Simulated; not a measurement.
Input:

Input:
```yaml
crystal:
  lattice:
    - [0.0, 4.3862437726, 4.3862437726]
    - [4.3862437726, 0.0, 4.3862437726]
    - [4.3862437726, 4.3862437726, 0.0]
  atoms:
    - { symbol: Na, position: [0.0, 0.0, 0.0] }
    - { symbol: Tl, position: [0.25, 0.25, 0.25] }
    - { symbol: Tl, position: [0.75, 0.75, 0.75] }
    - { symbol: Tl, position: [0.5, 0.5, 0.5] }
    - { symbol: F, position: [0.7463345668, 0.2536654332, 0.2536654332] }
    - { symbol: F, position: [0.2536654332, 0.7463345668, 0.7463345668] }
    - { symbol: F, position: [0.2536654332, 0.7463345668, 0.2536654332] }
    - { symbol: F, position: [0.7463345668, 0.2536654332, 0.7463345668] }
    - { symbol: F, position: [0.2536654332, 0.2536654332, 0.7463345668] }
    - { symbol: F, position: [0.7463345668, 0.7463345668, 0.2536654332] }
kpoints:
  mp_grid: { grid: [6, 6, 6] }
  band_path:
    path:
      - [[0.0, 0.0, 0.0], [0.5, 0.0, 0.5], [0.625, 0.25, 0.625]]  # Γ-X-U
      - [[0.375, 0.375, 0.75], [0.0, 0.0, 0.0], [0.5, 0.5, 0.5], [0.5, 0.25, 0.75], [0.5, 0.0, 0.5]]  # K-Γ-L-W-X
      - [VBM, CBM]
    npoints: 18
hamiltonian:
  xc: r2scan
  pseudopotentials: { kind: paw }
scf:
  n_extra_bands: 20
  convergence: { dr2_threshold: 0.0000000001 }
  occupations: { method: fixed }
checkpoint: { write: static.run }
output:
  forces: true
  stress: true
  eigenvalues: true
  cutoff_correction: 700 eV
  dos:
    e_range: [-15.0, 12.0]
    de: 0.05
    nscf_kmesh: { grid: [8, 8, 8] }
    projected: { site_lists: { cell: [F, Na, Tl] } }
```

Output (shortened):

```
Pseudopotential: Na, paw, valence charge 9
Pseudopotential: Tl, paw, valence charge 13
Pseudopotential: F, paw, valence charge 7
Functional definition: r2SCAN
Crystal: 10 atoms, lattice volume = 168.775 Å³
Basis set: ecut = 500 eV, 4279 PW (Γ), exchange–correlation on 192×192×192 points (64 copies of the dense FFT grid, shifted against one another)
Bands: 65, of which v1, the nominal top of the filled ones, is band 45 counted from 1 (44 counted from 0)
Symmetry: 48 space group operations
Space group: Fm-3m (ITA 225), of the structure as read, at distance tolerance 5.5e-5 Å
k-points: 16 of 216
SCF iter   1: F=—  HF=-40727.512805 eV  |F-HF|=—  |Δ(HF+E_count)|=         —  Δρ=9.74e-3  dr2=1.23e-1  dr2_τ=2.10e-1  ethr=1.77e-3  ⟨swp⟩=4.9  Hψ=3371  notcnv=0  defer=262
preconditioner: auto → Resta (q_TF=auto, 2.457 Å⁻¹)
SCF iter   2: F=—  HF=-40727.603509 eV  |F-HF|=—  |Δ(HF+E_count)|=   9.07e-2  Δρ=4.18e-3  dr2=1.50e-2  dr2_τ=2.66e-3  ethr=1.36e-4  ⟨swp⟩=2.1  Hψ=1946  notcnv=0  defer=276
SCF iter   3: F=—  HF=-40727.601404 eV  |F-HF|=—  |Δ(HF+E_count)|=   2.11e-3  Δρ=1.12e-3  dr2=1.82e-3  dr2_τ=1.91e-4  ethr=1.66e-5  ⟨swp⟩=2.0  Hψ=1429  notcnv=0  defer=283
SCF iter   4: F=—  HF=-40727.601033 eV  |F-HF|=—  |Δ(HF+E_count)|=   3.72e-4  Δρ=4.15e-4  dr2=1.13e-4  dr2_τ=2.90e-5  ethr=2.02e-6  ⟨swp⟩=2.0  Hψ=1165  notcnv=0  defer=283
SCF iter   5: F=—  HF=-40727.601020 eV  |F-HF|=—  |Δ(HF+E_count)|=   1.27e-5  Δρ=6.70e-5  dr2=4.82e-6  dr2_τ=7.95e-7  ethr=1.26e-7  ⟨swp⟩=2.0  Hψ=1536  notcnv=0  defer=208
SCF iter   6: F=—  HF=-40727.600896 eV  |F-HF|=—  |Δ(HF+E_count)|=   1.24e-4  Δρ=1.07e-5  dr2=1.31e-7  dr2_τ=1.65e-8  ethr=5.36e-9  ⟨swp⟩=2.0  Hψ=1362  notcnv=0  defer=208
SCF iter   7: F=—  HF=-40727.600896 eV  |F-HF|=—  |Δ(HF+E_count)|=   9.70e-8  Δρ=2.81e-6  dr2=1.23e-8  dr2_τ=8.88e-10  ethr=1.45e-10  ⟨swp⟩=2.0  Hψ=1520  notcnv=0  defer=208
SCF iter   8: F=—  HF=-40727.600896 eV  |F-HF|=—  |Δ(HF+E_count)|=   4.83e-9  Δρ=4.99e-7  dr2=2.88e-10  dr2_τ=5.88e-11  ethr=1.36e-11  ⟨swp⟩=2.0  Hψ=1392  notcnv=0  defer=208
SCF iter   9: F=-40727.600896 eV  HF=-40727.600896 eV  |F-HF|=1.46e-11  |Δ(HF+E_count)|=  2.18e-11  Δρ=1.16e-7  dr2=1.81e-11  dr2_τ=2.27e-12  ethr=1.00e-12  ⟨swp⟩=15.1  Hψ=6786  notcnv=0
SCF 1 converged in 9 iterations: F = -40727.600896 eV  dr2 = 1.81e-11
NSCF: frozen V_eff on 16 k-points
NSCF: frozen V_eff on 16 k-points
NSCF: frozen V_eff on 16 k-points
NSCF: frozen V_eff on 10 k-points
NSCF: frozen V_eff on 3 k-points
NSCF: frozen V_eff on 3 k-points
NSCF: frozen V_eff on 3 k-points
NSCF: frozen V_eff on 3 k-points
NSCF: frozen V_eff on 129 k-points
NSCF: frozen V_eff on 29 k-points
SCF converged after 9 iterations
Free energy (F): -40727.600896 eV
Harris-Foulkes:  -40727.600896 eV  (|F-HF|=1.46e-11)
Internal energy: -40727.600896 eV  (E = F + TS)
E sigma→0 (E₀):  -40727.600896 eV
Estimated correction to a cutoff of 700 eV: -0.039690 eV
Fermi energy:    3.191935 eV
--- Per-component energies (eV) ---
  E_band       = -523.586941
  E_kinetic    = 2377.120460
  E_local      = -7636.353256  (includes V_loc(G=0)·N_el)
  E_nonlocal   = 1510.789019
  E_hartree    = 2835.475473
  E_xc         = -1163.276554
  E_vxc        = -1215.995443  (∫ρ·V_xc dr)
  E_paw        = -32071.023537  (= ΣΔE_a)
  E_vpaw       = -1322.336419  (= ΣTr[D̂ρ^β])
  E_aug_tail   = 0.006367  (compensation charges beyond the density's cutoff)
  E_vtau       = 92.231411  (kinetic-family band-sum trace: ∫τ·v_τ [+ j·A + Jᵃ·Aᵃ] dr)
  E_ewald      = -6583.243534
  E_core_change = 2.904667  (= ΣΔE_core)
  E_smearing   =  0.000000  (= −TS)
  E_closure    = 0.000000  (closes the sum)
  Σ components = -40727.600896   (vs F -40727.600896, Δ=0.00e0)
  [band-id]    e_kinetic+e_local+e_nonlocal+2·e_hartree+e_vxc+e_vpaw+e_augmentation_tail+e_vtau = -523.586916   (vs E_band -523.586941, Δ=2.48e-5)
--- Forces (eV/Å), atoms counted from 1 ---
  atom   1  Na     0.00000000     0.00000000     0.00000000
  atom   2  Tl     0.00000000     0.00000000     0.00000000
  atom   3  Tl     0.00000000     0.00000000     0.00000000
  atom   4  Tl     0.00000000     0.00000000     0.00000000
  atom   5  F      0.00046632     0.00000000     0.00000000
  atom   6  F     -0.00046632     0.00000000     0.00000000
  atom   7  F      0.00000000     0.00046632     0.00000000
  atom   8  F      0.00000000    -0.00046632     0.00000000
  atom   9  F      0.00000000     0.00000000     0.00046632
  atom  10  F      0.00000000     0.00000000    -0.00046632
  max |Σ_I F_I| component: 1.41e-18 eV/Å
--- Stress (GPa, compression-positive) ---
        0.002351       0.000000       0.000000
        0.000000       0.002351       0.000000
        0.000000       0.000000       0.002351
  P = ⅓ Tr σ = 0.0024 GPa (0.024 kbar)
--- Band table (eV; the first three rows and the last of 16) ---
  k-point 0: bands = ["-46.1200", "-18.6615", "-18.4296", "-18.4296", "-18.4296", "-18.3580", "-18.3580", "-16.4684", "-16.4684", "-16.4684", "-5.7123", "-5.7123", "-5.6555", "-5.6555", "-5.6555", "-5.3011", "-5.3011", "-5.2617", "-5.2617", "-5.2617", …
  k-point 1: bands = ["-46.1200", "-18.6593", "-18.4425", "-18.4425", "-18.4289", "-18.3441", "-18.3441", "-16.4720", "-16.4694", "-16.4694", "-5.7152", "-5.7152", "-5.6588", "-5.6588", "-5.6588", "-5.2982", "-5.2982", "-5.2633", "-5.2633", "-5.2616", …
  k-point 2: bands = ["-46.1200", "-18.6549", "-18.4607", "-18.4607", "-18.4275", "-18.3237", "-18.3237", "-16.4793", "-16.4713", "-16.4713", "-5.7213", "-5.7213", "-5.6654", "-5.6654", "-5.6651", "-5.2888", "-5.2888", "-5.2687", "-5.2687", "-5.2681", …
  k-point 15: bands = ["-46.1200", "-18.5914", "-18.4509", "-18.4361", "-18.4332", "-18.4163", "-18.3325", "-16.4739", "-16.4681", "-16.4680", "-5.7632", "-5.7182", "-5.6736", "-5.6736", "-5.6715", "-5.3147", "-5.2955", "-5.2843", "-5.2697", "-5.2656", …
```

Cost: around 3 core-minutes (rough) on shared cores.

The first step of the workflow began from a Materials Project structure, measured or hypothetical; the Crystallography Open Database copy checked does not list it. Its standing as an ambient phase is unchecked. The cell was relaxed with r²SCAN under the symmetry of its start; its stability against distortions is not shown here. Scalar-relativistic: spin–orbit coupling is off unless named, which matters more the heavier the elements.

Potentials: the later of the program's two PAW sets.

The program is a plane-wave DFT code.
